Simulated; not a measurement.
ZrO2:
```
ZrO2
1.0
    5.12756     0.00000     0.00000
    0.00000     5.21156     0.00000
   -0.88319     0.00000     5.22143
Zr O
4 8
Cartesian
  3.00827   4.98599   4.12755
  1.23610   0.22557   1.09388
  0.79450   2.38021   3.70460
  3.44987   2.83135   1.51683
 -0.38382   0.85177   4.39266
  4.62820   4.35979   0.82876
  4.18660   3.45755   3.43948
  0.05777   1.75401   1.78195
  2.80906   1.34315   0.10713
  1.43531   3.86841   5.11430
  1.87691   3.94893   2.50359
  2.36746   1.26263   2.71784
```

Relaxed with PBEsol. Special points in fractions of this cell's reciprocal vectors: Γ (0.000, 0.000, 0.000); Z (0.000, 0.500, 0.000); D (0.000, 0.500, 0.500); B (0.000, 0.000, 0.500); A (-0.500, 0.000, 0.500); E (-0.500, 0.500, 0.500); C2 (-0.500, 0.500, 0.000); Y2 (-0.500, 0.000, 0.000).

Problem. List the band energies nearest the valence-band maximum at these points for PBEsol in a plane-wave PAW code.

Solution. In eV from the valence-band maximum; about four levels below and three above (degenerate sets whole), none deeper than 8.9 eV; points with the same levels are listed once.

```json
[
 {"k": "Γ", "below": "-0.65 -0.50 -0.18 0.00", "above": "3.99 4.40 4.69"},
 {"k": "Z", "below": "-0.85 -0.85 -0.41 -0.41", "above": "4.50 4.50 4.93 4.93"},
 {"k": "D", "below": "-0.89 -0.89 -0.89 -0.89 -0.62 -0.62", "above": "4.35 4.35 4.53 4.53"},
 {"k": "B", "below": "-0.76 -0.76 -0.45 -0.45", "above": "4.24 4.24 4.55 4.55"},
 {"k": "A", "below": "-0.91 -0.91 -0.45 -0.45", "above": "3.83 3.83 4.91 4.91"},
 {"k": "E", "below": "-1.03 -1.03 -0.67 -0.67", "above": "4.09 4.09 4.65 4.65"},
 {"k": "C2", "below": "-0.93 -0.93 -0.58 -0.58", "above": "4.29 4.29 4.64 4.64"},
 {"k": "Y2", "below": "-0.70 -0.58 -0.38 -0.08", "above": "3.60 4.56 4.67"}
]
```

Space group P2_1/c. The PBEsol relaxation kept the symmetry of its start. The run is not spin-polarised. Spin–orbit coupling is left out wherever it is not named.

Potentials: the earlier of the program's two PAW sets. The files were generated under PBE; for other functionals the program regenerates the frozen cores, and for LDA and PBEsol the local potential too.
